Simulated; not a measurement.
**Question.** Free-standing sheets of Cd(HO)2, P-3m1 layer and Bi2Se3, quintuple layer layer are relaxed with plane-wave PAW r²SCAN+D4, and their levels computed with HSE06. Aligned at the vacuum level, what band offsets and what type of junction result?

**Answer.** Cd(HO)2: VBM -5.43, CBM -1.58 eV; Bi2Se3: VBM -6.39, CBM -4.97 eV. Valence offset 0.95 eV (Cd(HO)2 higher), conduction offset 3.39 eV (Bi2Se3 lower): type II (staggered).

Mismatch of the primitive lattice constants: 3.505 against 4.138 Å, 15.3 %.

Natural alignment of Kohn–Sham levels: no interface dipole, strain or quasiparticle shift.

All cells were relaxed under the symmetry of their starts (and spin orders); stability against distortions was not tested throughout. Spin–orbit coupling is left out of both sheets' levels. It is strong in Bi2Se3 and narrows the gap there, so the offsets, and possibly the junction type, would change with it.

Potentials: the later of the program's two PAW sets.

Edges and masses are those of Kohn–Sham bands, whose gap is no quasiparticle gap.
